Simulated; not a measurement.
## Data sheet: DyB$_{2}$C$_{2}$ (DFT)

DyB$_{2}$C$_{2}$:
```
DyB2C2
1.0
    5.33840     0.00000     0.00000
    0.00000     5.33840     0.00000
    0.00000     0.00000     3.64937
Dy B C
2 4 4
Direct
  0.50000   0.50000   0.00000
  0.00000   0.00000   0.00000
  0.63747   0.13747   0.50000
  0.36253   0.86253   0.50000
  0.86253   0.63747   0.50000
  0.13747   0.36253   0.50000
  0.66159   0.83841   0.50000
  0.33841   0.16159   0.50000
  0.16159   0.66159   0.50000
  0.83841   0.33841   0.50000
```
The run started spin-polarised and ended ferromagnetic.

Space group P4/mbm (No. 127); conventional cell a = b = 5.338 Å, c = 3.649 Å, α = β = γ = 90.00°.

Method: the unnamed program at the r²SCAN level (PAW). Geometry: relaxed at this level of theory. Other levels are named where they apply.

**Cell and energy**

Volume per atom: 10.40 Å³
Density: 6.65 g/cm³

**Electronic structure**

* **Electronic character**: metallic (no gap)
* **Density of states at the Fermi level**: 0.48 states/eV per atom (mean over ±0.08 eV)

**Magnetism**

* **Magnetic order**: ferromagnetic
* **Net moment**: 0.94 μB per atom

The workflow started from a Materials Project entry (that database holds measured and hypothetical structures alike); the Crystallography Open Database files this formula in space group No. 127, but the cells were not matched. Its standing as an ambient phase is unchecked. The r²SCAN relaxation kept the symmetry of its start; whether a distortion lowers the energy is not shown. Spin order of the final state: ferromagnetic, chosen from 2 collinear starts compared on coarse meshes (ties went to the first, and starts can fall back to one state), not a proven ground state. Caveat: open 4f shells can settle in a state that is not the lowest. Other orbital occupations within this spin state were not tried. No Hubbard U is applied. Spin–orbit coupling is left out wherever it is not named.

Potentials: the later of the program's two PAW sets.
